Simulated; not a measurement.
**Fe2Ni4SeS7: no result**

Fe2Ni4SeS7 is taken as a small cell with a point defect and displaced atoms (not relaxed), 14 atoms in the cell.

Method: DFT, LDA, PAW, plane waves, scalar-relativistic.

```yaml
crystal:
  lattice:
    - [-0.060205, 4.724957, 4.820587]
    - [4.593598, 0.081833, 4.678548]
    - [4.599669, 4.588988, 0.075763]
  atoms:
    - { symbol: Fe, position: [0.105805, 0.127991, 0.134236] }
    - { symbol: Fe, position: [0.878612, 0.883852, 0.860542] }
    - { symbol: Ni, position: [0.527379, 0.482496, 0.492541] }
    - { symbol: Ni, position: [0.036016, 0.504348, 0.431087] }
    - { symbol: Ni, position: [0.500797, 0.516175, 0.020786] }
    - { symbol: Ni, position: [0.493276, 0.982925, 0.535562] }
    - { symbol: Se, position: [0.251302, 0.267201, 0.256688] }
    - { symbol: S, position: [0.290634, 0.756903, 0.699879] }
    - { symbol: S, position: [0.204577, 0.243607, 0.774717] }
    - { symbol: S, position: [0.761227, 0.297532, 0.687336] }
    - { symbol: S, position: [0.70041, 0.289798, 0.211438] }
    - { symbol: S, position: [0.71953, 0.753125, 0.752044] }
    - { symbol: S, position: [0.297413, 0.718098, 0.230182] }
    - { symbol: S, position: [0.716768, 0.773731, 0.26615] }
hamiltonian:
  xc: lda
  pseudopotentials: { kind: paw }
basis:
  ecutwfc: 420
kpoints:
  mp_grid: { grid: [2, 3, 3] }
scf:
  occupations: { method: fermi_dirac, width: 0.05 }
  lower_state_search: "off"
  max_iter: 5
output:
  forces: true
  stress: true
```

The starting density is a sum of atomic densities corrected by a trained network, so it is already close to self-consistency.

Spin is off, though the compound may be magnetic.

The run was started with:
```sh
dft run input.yaml --threads 2 --pin off --max-ram 5120MiB --backend cpu --events-out ev --progress --plain --runs-dir out
```

Time: 11 s on 2 threads of Intel(R) Xeon(R) Processor @ 2.50GHz (Skylake/Cascade Lake) (shared host), peak memory 0.6 GiB.

| iteration | Harris–Foulkes energy + 43405 (eV) | density residual (eV) |
| --- | --- | --- |
| 1 | 0.2018 | 1.94e-01 |
| 2 | 0.2364 | 4.93e-02 |
| 3 | 0.2459 | 1.02e-02 |
| 4 | 0.2477 | 6.85e-04 |
| 5 | 0.2478 | 1.17e-04 |

The run ends with: did not converge after 5 iterations: dr2 = 1.17e-4 (threshold 1.00e-7), under the density mixer `msr1`, which `scf.mixing.algorithm: auto` chose by the deck's other keys (type `scf.mixing.algorithm: msr1` to keep it) [...]

Q: What is going wrong, and which changes make it converge?

A: The run is cut off after 5 iterations, too early to settle (residual 1.9e-01 eV at the start, 1.2e-04 eV at the end). The setting at fault is “iteration limit 5”: with the default settings (MSR1 mixing, preconditioner Kerker) the same cell converges in 9 iterations, with no gap on the k-mesh. The iteration limit is simply too low. Changes that cure it: iteration limit raised to 200 (9 iterations).
